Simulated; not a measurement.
**An O vacancy in α-quartz SiO2, 71 atoms, charge 0**

Theory: DFT, PBEsol, PAW, plane waves.

Command:

```sh
dft run in.yaml --threads 4 --pin off --max-ram 42750MiB --runs-dir r --events-out ev --progress --plain --backend cuda --devices 0, --max-vram 37GiB
```

The input less its lattice and atoms:

```yaml
crystal:
  symmetry: { detect: false }
kpoints:
  mp_grid: { grid: [1, 1, 1], shift: [0.25, 0.25, 0.25] }
hamiltonian:
  xc: pbesol
scf:
  occupations: { method: fermi_dirac, width: 0.01 }
relax:
  f_tol: 0.03
  max_steps: 80
  escape_saddle: false
  adjacent_minimum: "off"
output:
  forces: true
  eigenvalues: true
  populations: true
  write_density: true
  write_potential: true
  elf: true
  volumetric_format: npy
```

Start:

```
Si O
1.0
     9.90164    0.00000    0.00000
    -4.95082    8.57507    0.00000
     0.00000    0.00000   10.88588
Si O
24 47
Direct
  0.23665 0.99530 0.16700
  0.23612 0.00372 0.66521
  0.23502 0.49819 0.16548
  0.23660 0.49981 0.66555
  0.73140 0.99728 0.16632
  0.73294 0.99672 0.66506
  0.73486 0.49909 0.16504
  0.73723 0.50082 0.66765
  0.00143 0.23444 0.33584
  0.00223 0.23605 0.83615
  0.99744 0.73189 0.33368
  0.99585 0.73427 0.83309
  0.50090 0.23492 0.33029
  0.50095 0.23796 0.83283
  0.50065 0.73770 0.33360
  0.50301 0.73391 0.83468
  0.26202 0.26352 0.99742
  0.26393 0.26166 0.49788
  0.26228 0.76375 0.99784
  0.26436 0.76617 0.50099
  0.76447 0.26709 0.00103
  0.76666 0.26075 0.50241
  0.77151 0.76926 0.99905
  0.76634 0.76221 0.50207
  0.20621 0.13312 0.10641
  0.20603 0.13263 0.60493
  0.21217 0.63085 0.10676
  0.20028 0.63089 0.60583
  0.70757 0.13649 0.10754
  0.70624 0.13444 0.60346
  0.70733 0.63296 0.10831
  0.70835 0.63432 0.61051
  0.36563 0.07220 0.27297
  0.36225 0.06945 0.77511
  0.36522 0.57300 0.27578
  0.36909 0.57122 0.77798
  0.86392 0.07993 0.27462
  0.86433 0.07648 0.77217
  0.86470 0.57606 0.27714
  0.86525 0.57534 0.77795
  0.42430 0.29455 0.93837
  0.42697 0.79443 0.43844
  0.42750 0.79320 0.93911
  0.92648 0.29022 0.43988
  0.92353 0.28774 0.94026
  0.92652 0.79289 0.44174
  0.92817 0.79520 0.94221
  0.13501 0.20897 0.39680
  0.13117 0.20298 0.89107
  0.13702 0.70686 0.39319
  0.13181 0.70489 0.89260
  0.63520 0.20737 0.39293
  0.63185 0.20666 0.89267
  0.63690 0.70878 0.39406
  0.63231 0.70704 0.89423
  0.07295 0.37065 0.22723
  0.07699 0.36971 0.72409
  0.07126 0.87000 0.22748
  0.07370 0.87167 0.72438
  0.57369 0.36899 0.22419
  0.57070 0.36355 0.72672
  0.57619 0.86799 0.22404
  0.57778 0.86821 0.72755
  0.29550 0.42663 0.06016
  0.29501 0.42655 0.56026
  0.29489 0.92770 0.06080
  0.29742 0.93144 0.56064
  0.79235 0.42372 0.05920
  0.79671 0.43157 0.56155
  0.78890 0.92306 0.05954
  0.79218 0.92763 0.55826
```

Steps:

```
 step  energy less the first (eV)  largest force component (eV/Å)
start                       0.000                           3.299
    1                      -1.480                           1.814
    2                      -2.249                           1.063
    3                      -2.457                           0.488
    4                      -2.504                           0.077
    5                      -2.508                           0.036
    6                      -2.509                           0.012
```

End:

```xyz
71
Lattice="9.9016 0.0000 0.0000 -4.9508 8.5751 0.0000 0.0000 0.0000 10.8859" Properties=species:S:1:pos:R:3 pbc="T T T"
Si   -2.6070    8.5733    1.8354
Si   -2.5631    8.5518    7.2171
Si   -0.1559    4.2894    1.8086
Si    0.0152    4.1911    7.1975
Si    2.3646    8.5561    1.7738
Si    2.3101    8.5670    7.2493
Si    4.7059    4.2699    1.9019
Si    4.8559    4.3470    7.3118
Si    8.6544    2.0321    3.5901
Si    8.7098    2.0168    9.0580
Si    6.2657    6.2942    3.6257
Si   -3.6143    6.3855    9.0998
Si    3.4244    2.1187    3.8067
Si    3.7703    2.0479    9.0608
Si    1.3508    6.2856    3.6002
Si    1.3520    6.2747    9.0572
Si    1.2814    2.2455   10.8849
Si    1.4639    2.2659    5.2535
Si   -1.1054    6.6084    0.0139
Si   -1.1069    6.4657    5.4152
Si    6.2350    2.2802    0.0051
Si    6.1290    2.2911    5.4971
Si    3.8077    6.5407   10.8792
Si    3.8138    6.5865    5.4367
O     1.3893    1.1107    1.1499
O     1.5675    1.0868    6.3821
O    -1.0689    5.4540    1.1541
O    -0.9651    5.2529    6.4739
O     6.3757    1.1285    1.1362
O     6.3011    1.1269    6.6132
O     3.8326    5.4312    1.1788
O     3.9183    5.4636    6.6056
O     3.1572    0.6832    3.0626
O     3.2719    0.6677    8.3858
O     0.8141    4.8893    2.9701
O     0.8328    4.8785    8.4209
O     8.2804    0.6063    2.9166
O     8.1592    0.6220    8.4443
O     5.6850    4.9024    3.0339
O     5.7620    4.9796    8.4942
O     2.7222    2.5268   10.2021
O     0.3227    6.8053    4.7367
O     0.3632    6.7939   10.2391
O     7.4802    2.4417    4.6251
O     7.6586    2.6057   10.1630
O     5.2694    6.8612    4.7791
O     5.2870    6.8330   10.2910
O     0.1921    1.8789    4.3066
O     0.2315    1.7241    9.7689
O    -2.1734    6.0325    4.2704
O    -2.1329    6.1790    9.7179
O     4.8243    1.9215    4.6125
O     5.2127    1.7771    9.7380
O     2.8046    6.0432    4.2795
O     2.8295    6.0328    9.6843
O    -1.1511    3.1816    2.4455
O    -0.9524    3.0467    7.8244
O    -3.5316    7.3766    2.4201
O    -3.5890    7.5028    7.9180
O     3.6724    3.2427    2.6334
O     3.8871    3.1960    7.9171
O     1.4327    7.4055    2.4304
O     1.3959    7.3847    7.8741
O     0.7743    3.6351    0.6547
O     1.0768    3.6212    6.0939
O    -1.5735    7.9947    0.7184
O    -1.5772    7.7950    6.1903
O     5.6343    3.5832    0.7573
O     5.8707    3.7197    6.2155
O     3.2774    7.9424    0.5925
O     3.2687    7.9699    6.0798
```

The run converged.

Time: 12 s of wall time on one NVIDIA H100 with 4 processor threads, on a host shared with other runs; peak host memory 1.4 GiB.

**Question.** How much energy did the relaxation gain, and which atom moved most?

**Answer.** 2.51 eV in 6 steps, from a start with small random displacements; atom 52 (O) moved 0.57 Å, the median atom 0.07 Å (drift of the whole cell removed).
